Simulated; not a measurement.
Computed properties of CuSn

```
CELL_PARAMETERS angstrom
4.19000 0.00000 0.00000
-2.09500 3.62865 0.00000
0.00000 0.00000 5.08600
ATOMIC_POSITIONS crystal
Cu 0.00000 0.00000 0.00000
Cu 0.00000 0.00000 0.50000
Sn 0.33333 0.66667 0.25000
Sn 0.66667 0.33333 0.75000
```

Atoms are numbered in the order listed.

The cell comes from COD entry 9008892, which wasn't checked; take it as a given geometry.

Spin–orbit coupling is left out, though it moves levels of the heavy atoms by tenths of an eV or more.

Methods: DFT, PBEsol, all-electron LAPW, scalar-relativistic; DFT, PBEsol, PAW with the program's default frozen-core files, scalar-relativistic.

For LAPW: a Γ-centred 11×11×8 k mesh, Fermi–Dirac smearing of 0.08 eV, basis error target 0.5 meV/atom, no spin polarisation. PAW takes a cutoff of 420 eV at this cell (files made with PBE, cores remade for this functional). The runs share mesh, smearing and spin set-up. Values come from LAPW unless marked.

```json
{"Pressure at this cell": "-4.44 GPa", "Band gap": "none: bands cross the Fermi level, a metal", "Stress xx, yy, zz (compression positive)": "-4.29, -4.29, -4.75 GPa", "Density of states at the Fermi level (0.2 eV bin)": "1.47 states/eV per cell", "Löwdin charges (with 0.30 e of the cell spilling out of the atomic basis, so their sizes and signs hang on that basis)": "Cu1 0.57, Sn3 -0.42 e", "Bader charges (from the PAW run)": "Cu1 -0.28, Sn3 +0.28 e", "Volume per atom": "19.33 Å³"}
```

Time and hardware: of two timed runs behind this (inputs of 4 atoms), the shorter took 43 s of wall time and the longer 3.5 min, on one thread of Arm Neoverse V2. Launch command: `dft run input.yaml --threads 1 --pin off --max-ram 4096MiB --backend cpu --events-out ev --progress --plain --runs-dir out`. The hosts were shared with other jobs. The program was a development build.
